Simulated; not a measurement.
**Trial structures of Mg₂O₃H₂**

Mg₂O₃H₂ was placed in 4 structures, taken from a database of computed structures, borrowed from other compounds or built from prototypes, and relaxed with PBEsol and then r2SCAN+rVV10, symmetry kept. Energies are static, from a final single point; gaps are the least over its mesh and special points. Computed values for non-magnetic cells; some structures come from databases, others from prototypes and may be hypothetical.

| start | ends in | volume (Å³/atom) | energy, r2SCAN+rVV10 (meV/atom) | gap, r2SCAN+rVV10 (eV) | shaken (PBEsol) |
| --- | --- | --- | --- | --- | --- |
| Rb2Sn2O3 type (No. 166) | R-3m | 8.51 | 979 | 0.99 | falls 680 meV |
| Y2Cr2C3 type (No. 12) | C2/m | 8.36 | 403 | 3.81 | falls 271 meV |
| Sm2Cr2C3 type (No. 12) | C2/m | 8.36 | 403 | 3.81 | falls 302 meV |
| database cell P-3m1 (7 atoms) | P-3m1 | 8.38 | 0 | 4.72 | returns (7 atoms) |

Energies count from the lowest cell; the last column tells what a randomly displaced small cell does when relaxed without symmetry, which tests only the distortions that fit it.

Of the symmetric cells the lowest is the one started from database cell P-3m1 (7 atoms), which ends in P-3m1 (No. 164), 403 meV an atom below the next (Sm2Cr2C3 type (No. 12)). Other structures, not tried here, could lie lower.

The start from Y2Cr2C3 type (No. 12) relaxes into the same structure as Sm2Cr2C3 type (No. 12). The falls are PBEsol's, in meV an atom on the shaken cell's own mesh; a cell that falls isn't a minimum, and its place in the table may change once it distorts.

The cells in order of energy (the first three):
- database cell P-3m1 (7 atoms): P-3m1, 8.38 Å³ an atom. Mg is surrounded by 6 O at 2.05–2.14 Å; H is surrounded by 1 O at 0.96 Å; O is surrounded by 1 H at 0.96 Å and 3 Mg at 2.05 Å; O is surrounded by 6 Mg at 2.14 Å.
- Sm2Cr2C3 type (No. 12): C2/m, 8.36 Å³ an atom. Around Mg lie 6 O at 1.98–2.37 Å; around H lie 3 O at 1.00–2.05 Å; around O lie 4 Mg at 1.98–2.04 Å and 2 H at 2.05 Å; around O lie 2 H at 1.00 Å and 4 Mg at 2.37 Å.
- Rb2Sn2O3 type (No. 166): R-3m, 8.51 Å³ an atom. Mg is surrounded by 6 O at 2.41 Å; Mg is surrounded by 2 H at 1.78 Å and 6 O at 2.03 Å; H is surrounded by 3 O at 1.43 Å and 1 Mg at 1.78 Å; O is surrounded by 2 H at 1.43 Å and 4 Mg at 2.03–2.41 Å.

The lowest symmetric cell:
```
CELL_PARAMETERS angstrom
3.04919 0.00000 0.00000
-1.52459 2.64067 0.00000
0.00000 0.00000 7.28492
ATOMIC_POSITIONS crystal
Mg 0.33333 0.66667 0.16616
Mg 0.66667 0.33333 0.83384
H 0.33333 0.66667 0.55818
H 0.66667 0.33333 0.44182
O 0.33333 0.66667 0.68975
O 0.66667 0.33333 0.31025
O 0.00000 0.00000 0.00000
```

Wall time of the runs with 7 atoms in the input: r2SCAN+rVV10 single point (4 runs), 2.7 to 17 s each; PBEsol relaxation (8 runs), 4.6 to 85 s each; r2SCAN+rVV10 relaxation (4 runs), 7 to 69 s each. They ran on 4 threads of various AMD EPYC and Arm Neoverse processors. Launch command: `dft run input.yaml --threads 4 --pin off --max-ram 4608MiB --backend cpu --events-out ev --progress --plain --runs-dir out`. Each time covers all that its run computed. The hosts were shared with other jobs. The program was a development build.
